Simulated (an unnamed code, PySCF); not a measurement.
Q: A design asks for dipole moment 3.8 to 5 D (PBE/def2-TZVPD, PySCF); atomisation energy De 270 to 390 kJ/mol (CCSD(T)/CBS(def2-TZVPPD,def2-QZVPPD), the unnamed code). Which of the computed substances qualify?

A: This is not unique; one that fits is 

| substance | dipole moment | atomisation energy De | conditions |
|---|---|---|---|
| ITl (SMILES [I][Tl]) | 4.44 D | 345.7 kJ/mol | gas phase, geometry B3LYP-D3(BJ)/def2-TZVP; geometry B3LYP-D3(BJ)/def2-TZVP (unnamed code). Frozen core, no spin-orbit coupling |

Stability and synthesis are not judged here.
